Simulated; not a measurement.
A run. Input:

Input:
```yaml
crystal:
  lattice:
    - [3.6806204105, 0.0, 0.0]
    - [-1.8403102052, 3.1875107772, 0.0]
    - [0.0, 0.0, 6.6609231667]
  atoms:
    - { symbol: Ti, position: [0.0, 0.0, 0.9785958875] }
    - { symbol: Te, position: [0.6666666667, 0.3333333333, 0.2510842298] }
    - { symbol: Se, position: [0.3333333333, 0.6666666667, 0.7703298826] }
kpoints:
  mp_grid: { grid: [13, 13, 6] }
  band_path:
    path:
      - [[0.0, 0.0, 0.0], [0.5, 0.0, 0.0], [0.3333333333, 0.3333333333, 0.0], [0.0, 0.0, 0.0], [0.0, 0.0, 0.5], [0.5, 0.0, 0.5], [0.3333333333, 0.3333333333, 0.5], [0.0, 0.0, 0.5]]  # Γ-M-K-Γ-A-L-H-A
      - [[0.5, 0.0, 0.5], [0.5, 0.0, 0.0]]  # L-M
      - [[0.3333333333, 0.3333333333, 0.5], [0.3333333333, 0.3333333333, 0.0]]  # H-K
    npoints: 12
hamiltonian:
  xc: r2scan
  pseudopotentials: { paw: { folder: ./paw }, kind: paw }
scf:
  n_extra_bands: 8
  convergence: { dr2_threshold: 0.0000000001 }
  occupations: { method: gaussian, width: 0.05 }
checkpoint: { write: metal.run }
output:
  forces: true
  stress: true
  eigenvalues: true
  cutoff_correction: 700 eV
  dos:
    e_range: [-15.0, 12.0]
    de: 0.05
    nscf_kmesh: { grid: [19, 19, 10] }
    projected: { site_lists: { cell: [Se, Te, Ti] } }
```

Output (shortened):

```
Pseudopotential: Ti, paw, valence charge 12
Pseudopotential: Te, paw, valence charge 16
Pseudopotential: Se, paw, valence charge 16
Functional definition: r2SCAN
Crystal: 3 atoms, lattice volume = 78.146 Å³
Basis set: ecut = 500 eV, 2005 PW (Γ), exchange–correlation on 108×108×200 points (64 copies of the dense FFT grid, shifted against one another)
Bands: 30, of which v1, the nominal top of the filled ones, is band 22 counted from 1 (21 counted from 0)
Symmetry: 6 space group operations
Space group: P3m1 (ITA 156), of the structure as read, at distance tolerance 4.3e-5 Å
k-points: 112 of 1014 (time reversal used)
SCF iter   1: F=—  HF=-14983.100852 eV  |F-HF|=—  |Δ(HF+E_count)|=         —  Δρ=1.06e-1  dr2=2.71e1  dr2_τ=3.13e-1  ethr=3.10e-3  ⟨swp⟩=7.3  Hψ=15632  notcnv=0  defer=13
preconditioner: auto → Resta (q_TF=auto, 2.479 Å⁻¹)
SCF iter   2: F=—  HF=-14983.220460 eV  |F-HF|=—  |Δ(HF+E_count)|=   1.20e-1  Δρ=1.07e-1  dr2=1.45e1  dr2_τ=1.01e0  ethr=3.10e-3  ⟨swp⟩=4.0  Hψ=8367  notcnv=0  defer=261
SCF iter   3: F=—  HF=-14980.877962 eV  |F-HF|=—  |Δ(HF+E_count)|=    2.34e0  Δρ=4.24e-2  dr2=1.75e0  dr2_τ=4.41e-2  ethr=3.10e-3  ⟨swp⟩=3.7  Hψ=7662  notcnv=0  defer=275
SCF iter   4: F=—  HF=-14981.145748 eV  |F-HF|=—  |Δ(HF+E_count)|=   2.68e-1  Δρ=5.81e-2  dr2=5.45e0  dr2_τ=1.55e-1  ethr=3.10e-3  ⟨swp⟩=3.2  Hψ=7183  notcnv=0  defer=311  recentre
SCF iter   5: F=—  HF=-14980.753051 eV  |F-HF|=—  |Δ(HF+E_count)|=   3.93e-1  Δρ=2.60e-2  dr2=8.37e-1  dr2_τ=1.55e-2  ethr=3.10e-3  ⟨swp⟩=3.0  Hψ=6395  notcnv=0  defer=326
SCF iter   6: F=—  HF=-14980.653355 eV  |F-HF|=—  |Δ(HF+E_count)|=   9.97e-2  Δρ=7.20e-3  dr2=7.03e-2  dr2_τ=1.12e-3  ethr=1.90e-3  ⟨swp⟩=2.0  Hψ=4091  notcnv=0  defer=329
SCF iter   7: F=—  HF=-14980.648454 eV  |F-HF|=—  |Δ(HF+E_count)|=   4.90e-3  Δρ=3.42e-3  dr2=1.76e-2  dr2_τ=5.32e-4  ethr=1.60e-4  ⟨swp⟩=2.1  Hψ=4396  notcnv=0  defer=329
SCF iter   8: F=—  HF=-14980.646763 eV  |F-HF|=—  |Δ(HF+E_count)|=   1.69e-3  Δρ=3.85e-4  dr2=1.48e-4  dr2_τ=8.33e-6  ethr=3.99e-5  ⟨swp⟩=2.0  Hψ=3603  notcnv=0  defer=329
SCF iter  14: F=-14980.646800 eV  HF=-14980.646800 eV  |F-HF|=3.82e-11  |Δ(HF+E_count)|=  1.82e-11  Δρ=2.19e-7  dr2=5.36e-11  dr2_τ=1.65e-12  ethr=1.00e-12  ⟨swp⟩=13.9  Hψ=18442  notcnv=0
SCF 1 converged in 14 iterations: F = -14980.646800 eV  dr2 = 5.36e-11
NSCF: frozen V_eff on 111 k-points
NSCF: frozen V_eff on 360 k-points
SCF converged after 14 iterations
Free energy (F): -14980.646800 eV
Harris-Foulkes:  -14980.646800 eV  (|F-HF|=3.82e-11)
Internal energy: -14980.645235 eV  (E = F + TS)
E sigma→0 (E₀):  -14980.646017 eV
Entropy (-TS):   -0.001565 eV (-0.522 meV/atom)
Estimated correction to a cutoff of 700 eV: -0.004497 eV
Fermi energy:    8.866487 eV
--- Per-component energies (eV) ---
  E_band       = -886.599135
  E_kinetic    = 562.383886
  E_local      = -5788.024458  (includes V_loc(G=0)·N_el)
  E_nonlocal   = -229.124718
  E_hartree    = 2850.257531
  E_xc         = -306.654180
  E_vxc        = -366.934615  (∫ρ·V_xc dr)
  E_paw        = -7887.705811  (= ΣΔE_a)
  E_vpaw       = -787.054116  (= ΣTr[D̂ρ^β])
  E_aug_tail   = -0.000010  (compensation charges beyond the density's cutoff)
  E_vtau       = 21.639995  (kinetic-family band-sum trace: ∫τ·v_τ [+ j·A + Jᵃ·Aᵃ] dr)
  E_ewald      = -4180.044131
  E_core_change = -1.733343  (= ΣΔE_core)
  E_smearing   = -0.001565  (= −TS)
  E_closure    = 0.000000  (closes the sum)
  Σ components = -14980.646800   (vs F -14980.646800, Δ=0.00e0)
  [band-id]    e_kinetic+e_local+e_nonlocal+2·e_hartree+e_vxc+e_vpaw+e_augmentation_tail+e_vtau = -886.598975   (vs E_band -886.599135, Δ=1.59e-4)
--- Forces (eV/Å), atoms counted from 1 ---
  atom   1  Ti     0.00000000     0.00000000    -0.00039016
  atom   2  Te     0.00000000     0.00000000     0.00023676
  atom   3  Se     0.00000000     0.00000000     0.00015438
  max |Σ_I F_I| component: 9.90e-7 eV/Å
--- Stress (GPa, compression-positive) ---
        0.002311       0.000000       0.000000
        0.000000       0.002311       0.000000
        0.000000       0.000000       0.002033
  P = ⅓ Tr σ = 0.0022 GPa (0.022 kbar)
--- Band table (eV; the first three rows and the last of 112) ---
  k-point 0: bands = ["-51.4090", "-39.6068", "-39.6068", "-39.5982", "-39.5982", "-39.5981", "-28.5463", "-28.5463", "-28.4905", "-28.4905", "-28.4676", "-26.5807", "-26.5807", "-26.5521", "-5.3419", "-3.2689", "3.5393", "6.1412", "6.1412", "8.1123", …
  k-point 1: bands = ["-51.4089", "-39.6068", "-39.6068", "-39.5982", "-39.5982", "-39.5981", "-28.5463", "-28.5463", "-28.4905", "-28.4905", "-28.4676", "-26.5807", "-26.5807", "-26.5521", "-5.3226", "-3.3165", "3.7405", "6.1457", "6.1457", "7.6576", …
  k-point 2: bands = ["-51.4090", "-39.6068", "-39.6068", "-39.5982", "-39.5982", "-39.5981", "-28.5463", "-28.5463", "-28.4905", "-28.4905", "-28.4676", "-26.5807", "-26.5807", "-26.5521", "-5.2820", "-3.4120", "4.2590", "6.1546", "6.1546", "6.7747", …
  k-point 111: bands = ["-51.4045", "-39.6065", "-39.6060", "-39.5980", "-39.5978", "-39.5974", "-28.5409", "-28.5361", "-28.4969", "-28.4945", "-28.4603", "-26.6280", "-26.6181", "-26.5286", "-4.3129", "-1.8175", "4.2633", "4.4527", "4.8591", "5.5998", …
```

Cost: about 4 core-minutes (a rough figure) on shared cores.

The first step of the workflow began from a Materials Project structure, measured or hypothetical; the Crystallography Open Database copy checked does not list it. Its standing as an ambient phase is unchecked. The cell was relaxed with r²SCAN under the symmetry of its start; whether a distortion lowers the energy is not shown. No spin polarisation was allowed. A crystal of weakly bound layers computed without a dispersion correction: the cell and the soft elastic constants depend strongly on that. Scalar-relativistic: spin–orbit coupling is off unless named, which matters more the heavier the elements.

Potentials: the earlier of the program's two PAW sets. The files were generated under PBE; for other functionals the program regenerates the frozen cores, and for LDA and PBEsol the local potential too.

The program is a plane-wave DFT code.
